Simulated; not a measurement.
**WGeN₄Si as a free-standing sheet: computed properties**

WGeN4Si:
```xyz
7
Lattice="2.9666 0.0000 0.0000 -1.4833 2.5691 0.0000 0.0000 0.0000 41.0000" Properties=species:S:1:pos:R:3 pbc="T T F"
N      1.4833     0.8564    16.8867
Si     0.0000     0.0000    17.3705
N      0.0000     0.0000    19.1217
W      0.0000     1.7128    20.3599
N      0.0000     0.0000    21.5936
Ge     0.0000     0.0000    23.4662
N      1.4833     0.8564    24.1133
```
Free-standing layer in the xy plane with vacuum along z and no interaction between images.

Method: PBE in a plane-wave PAW code. Lattice and atoms are relaxed at this level; other levels are named.

Structure:

* **In-plane lattice**: a = 2.967 Å
* **Distance between the outermost nuclei**: 7.23 Å

Electronic structure:

Band gap: 1.63 eV (indirect)
Valence-band maximum: at or very close to Γ, where the band is so flat that the exact position of its top is not resolved
Conduction-band minimum: at K
Ionisation potential (Kohn–Sham): 5.46 from the upper, 4.99 eV from the lower vacuum level
Electron affinity (Kohn–Sham): 3.82 from the upper, 3.36 eV from the lower vacuum level
Electron effective mass, in the valley at K: 0.31 mₑ
Step of the vacuum level across the layer: 0.46 eV

Space group P3m1 (Janus MA2Z4-type). The layer was typed in or built on a layer type; whether it exists free-standing was not checked. The cell was relaxed with PBE under the symmetry of its start; whether a distortion lowers the energy is not shown. The run is not spin-polarised. Spin–orbit coupling is left out wherever it is not named.

Potentials: the later of the program's two PAW sets.
